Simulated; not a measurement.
Zn2SnO4 in space group P4_122 (No. 91; Pearson symbol tP28) at seven volumes, DFT-PBE with PAW potentials, shape and atoms relaxed at each. One row is withheld.

| V (Å³/atom) | P (GPa) | gap on the k-mesh (eV) |
|---|---|---|
| 10.983 | 16.48 | 1.63 |
| 11.345 | ? | ? |
| 11.708 | 4.60 | 1.37 |
| 12.070 | 0.00 | 1.25 |
| 12.432 | -3.89 | 1.13 |
| 12.794 | -7.17 | 1.01 |
| 13.156 | -9.92 | 0.89 |

**Question.** Fit the shown pressures and predict the withheld one.

**Answer.** P = (3/2)B₀(x^(7/2) − x^(5/2))[1 + (3/4)(B′ − 4)(x − 1)] with x = (V₀/V)^(2/3). Least squares on the six rows gives V₀ = 12.070 Å³/atom, B₀ = 140 GPa, B′ = 4.60. At V = 11.345, x = 1.0422 and P = 10.00 GPa. The run itself gave 10.04 GPa.

**Question.** Do the same for the gap.

**Answer.** A parabola in y = ln(V/V₀) gives E_g = 1.25 + (-4.1)y + (-1)y² eV; at y = -0.0619 that is 1.50 eV. The run gave 1.50 eV.

The start of the workflow was typed in or built on a structure type; neither database checked (COD, Materials Project) lists it. Its standing as an ambient phase is unchecked. Symmetry was held in the PBE relaxation; whether a distortion lowers the energy is not shown. Spin–orbit coupling is left out wherever it is not named.

Potentials: the later of the program's two PAW sets.
